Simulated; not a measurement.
K2S (anti-fluorite, space group No. 225), plane-wave PAW r²SCAN: ε∞ = 2.91, cell volume 101.56 Å³. Infrared-active transverse modes:

```
ω_TO (cm⁻¹)  oscillator strength S_xx (e²/amu)
-----------  ---------------------------------
169.1                                   0.1640
```

Question: Compute the static dielectric constant.

Answer: Each mode adds (4.921e7/V) S/ω²: 2.78. So ε0 = 5.69.

Question: What LO frequency does the Lyddane–Sachs–Teller relation give?

Answer: ω_LO = ω_TO √(ε0/ε∞) = 236 cm⁻¹.

Space group Fm-3m (anti-fluorite). Symmetry was held in the r²SCAN relaxation; of distortions, only those at the zone centre were tested.

Potentials: the later of the program's two PAW sets.
